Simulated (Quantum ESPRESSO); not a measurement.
```
CELL_PARAMETERS angstrom
      1.82009     1.05083     6.05670
     -1.82009     1.05083     6.05670
      0.00000    -2.10165     6.05670
ATOMIC_POSITIONS crystal
  Mg 0.00000 0.00000 0.00000
  Cl 0.25810 0.25810 0.25810
  Cl 0.74190 0.74190 0.74190
```
The cell comes from the Materials Project (a computed structure). It is MgCl2 in R-3m; whether this form has been observed was not checked. Stability against distortions was not tested.

With PBE (a modified build of Quantum ESPRESSO; gradients by PAW reconstruction on its ground state; JTH PAW datasets, 25 Ha):

```tsv
quantity	PBE
Vzz Cl (a.u.)	-0.232
```

Cores are frozen. Against all-electron runs on small test molecules, this scheme's |Vzz| missed by −3 to −9 % on Cl. Mg had no test against all-electron runs.

**Question.** What does the LDA, on its own JTH datasets and the same geometry, give?

**Answer.** 
```csv
quantity,LDA,LDA − PBE
Vzz Cl (a.u.),-0.250,-0.019
```

As single numbers, gradients under 0.02 a.u. lie near what cutoff and mesh leave (some 0.003 a.u. in our sweeps).
